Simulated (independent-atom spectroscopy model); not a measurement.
X-ray reflectivity of WO₃ / SrTiO₃

Simulated: specular X-ray reflectivity by Parratt recursion with Névot-Croce roughness and Henke factors; no beam divergence or background; θ is the grazing angle of incidence, not 2θ. Photon energy 6930.3 eV; layers from the top.

| layer | density (g/cm³) | thickness (nm) | roughness of its top (nm) |
| --- | --- | --- | --- |
| WO₃ | 7.13 | 2.36 | 0.79 |
| SrTiO₃ | 5.12 | substrate | 0.12 |

(θ (°), log₁₀ R): (0.100, -0.02), (0.150, -0.03), (0.200, -0.04), (0.250, -0.06), (0.300, -0.09), (0.350, -0.18), (0.400, -0.75), (0.450, -1.14), (0.500, -1.41), (0.550, -1.62), (0.600, -1.81), (0.650, -1.97), (0.700, -2.12), (0.750, -2.26), (0.800, -2.39), (0.850, -2.51), (0.900, -2.63), (0.950, -2.75), (1.000, -2.86), (1.050, -2.97), (1.100, -3.09), (1.150, -3.20), (1.200, -3.32), (1.250, -3.43), (1.300, -3.55), (1.350, -3.67), (1.400, -3.79), (1.450, -3.92), (1.500, -4.05), (1.550, -4.18), (1.600, -4.33), (1.650, -4.47), (1.700, -4.63), (1.750, -4.79), (1.800, -4.97), (1.850, -5.15), (1.900, -5.35), (1.950, -5.57), (2.000, -5.79), (2.050, -6.02), (2.100, -6.22), (2.150, -6.33), (2.200, -6.35), (2.250, -6.30), (2.300, -6.22), (2.350, -6.15), (2.400, -6.10), (2.450, -6.05), (2.500, -6.03), (2.550, -6.01), (2.600, -6.00), (2.650, -6.00), (2.700, -6.01), (2.750, -6.02), (2.800, -6.04), (2.850, -6.06), (2.900, -6.08), (2.950, -6.11), (3.000, -6.14), (3.050, -6.17)

The reflectivity stays below one half from 0.4° on. Away from its ends the grid shows 1 minimum deeper than 0.02 in log₁₀ R, and log₁₀ R is -6.2 at 3.05°.
